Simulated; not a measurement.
**Is this MgCd₃O stable against decomposition?**

The calculation used an electronic-structure code, DFT PBE, scalar-relativistic, plane waves, PAW. Settings: cutoff 420 eV, Γ-centred meshes spaced at most about 0.3 Å⁻¹, and about 0.25 Å⁻¹ or finer for metals (2π included), Gaussian smearing. No spin polarisation.

Energies over the elements count from the elements' standard structures at the same level (O₂ as a molecule), with no fitted energy shifts.

Temperature and zero-point effects are left out.

The competitors are the elements and 14 reference phases of this chemical system (from databases or known types, among them CdO, CdO2, Mg15Cd, Mg2Cd, Mg3Cd, Mg5Cd, Mg7Cd, MgCd), relaxed at the same level; other known phases may be missing.

The candidate was reached from: CsVCl3 type (P6_3/mmc).

```cif
data_structure
_symmetry_space_group_name_H-M 'P 1'
_symmetry_Int_Tables_number 1
_cell_length_a 7.4862
_cell_length_b 7.4862
_cell_length_c 4.6762
_cell_angle_alpha 90.000
_cell_angle_beta 90.000
_cell_angle_gamma 120.000
_cell_volume 226.96
loop_
_atom_site_label
_atom_site_type_symbol
_atom_site_fract_x
_atom_site_fract_y
_atom_site_fract_z
_atom_site_occupancy
Mg1 Mg 0.00000 0.00000 0.50000 1
Mg2 Mg 0.00000 0.00000 0.00000 1
Cd1 Cd 0.79441 0.58881 0.75000 1
Cd2 Cd 0.20559 0.79441 0.25000 1
Cd3 Cd 0.58881 0.79441 0.25000 1
Cd4 Cd 0.41119 0.20559 0.75000 1
Cd5 Cd 0.20559 0.41119 0.25000 1
Cd6 Cd 0.79441 0.20559 0.75000 1
O1 O 0.66667 0.33333 0.25000 1
O2 O 0.33333 0.66667 0.75000 1
```

The lowest competing mixture at this composition:

```
phase      space group             source  share of atoms  ΔE_f (eV/atom)
   Cd                -            element          0.6000         -0.0060
  MgO  Fm-3m (No. 225)  Materials Project          0.4000          -2.685
```

The lowest database cell of Cd (-0.0060) lies slightly below the reference, hence the non-zero entry.

Task: What are the hull's energy here, the candidate's formation energy and its margin?

Result: The hull lies at -1.078 eV/atom, the weighted sum of the last column. The candidate has 0.267 eV/atom, which is 1.35 eV/atom above it (1.34 eV/atom from unrounded values). The candidate matches no cell in the subsets of the Crystallography Open Database and the Materials Project at hand. The margin is far too high for a likely synthesis.
